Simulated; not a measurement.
**CuNiIN₂ and its competing phases**

These are results of an electronic-structure code, DFT PBE, scalar-relativistic, plane waves, PAW, not measurements. All cells share a 420 eV cutoff and Γ-centred k meshes spaced about 0.3 Å⁻¹ or finer (0.25 for metals, 2π included). No spin polarisation.

Energies over the elements count from the elements' standard structures at the same level (N₂ as a molecule), with no fitted energy shifts.

Temperature and zero-point effects are left out. Weakly bound directions are ill-defined at this level, which has no dispersion term (CuNiIN2 I4/mcm, CuI P-3m1). Spin–orbit coupling, which can matter for I, is left out. A magnetic state wasn't ruled out in cells without spin, among them CuNiIN2 I4/mcm. No Hubbard U is applied to the 3d shell of Cu and Ni. The reference form of I is held partly by dispersion forces, which this level lacks.

The competitors are the elements and 12 reference phases of this chemical system (from databases or known types, among them Cu13I15, Cu16I19, Cu3N, Cu3Ni, CuI, CuI2, CuNi, CuNi3), relaxed at the same level; other known phases may be missing.

The candidate was reached from: SrTaNO2 type (I4/mcm).

```
Cu Ni I N
1.0
    -2.52077    2.52077    7.06507
     2.52077   -2.52077    7.06507
     2.52077    2.52077   -7.06507
Cu Ni I N
2 2 2 4
Direct
  0.50000 0.50000 0.00000
  0.00000 0.00000 0.00000
  0.75000 0.75000 0.00000
  0.25000 0.25000 0.00000
  0.75000 0.25000 0.50000
  0.25000 0.75000 0.50000
  0.91737 0.41737 0.33475
  0.41737 0.08263 0.50000
  0.08263 0.58263 0.66525
  0.58263 0.91737 0.50000
```

The lowest competing mixture at this composition:

```
 phase      space group             source  share of atoms  ΔE_f (eV/atom)
    Ni                -            element          0.2000         -0.0004
N₂ gas                -            element          0.4000           0.000
   CuI  P-3m1 (No. 164)  Materials Project          0.4000          -0.150
```

The lowest database cell of Ni (-0.0004) lies slightly below the reference, hence the non-zero entry.

**Question.** What are the hull's energy here, the candidate's formation energy and its margin?

**Answer.** The hull lies at -0.060 eV/atom, the weighted sum of the last column. The candidate has 0.476 eV/atom, which is 0.54 eV/atom above it. Such a cell could exist only far from equilibrium. It holds N–N pairs (shortest 1.18 Å).
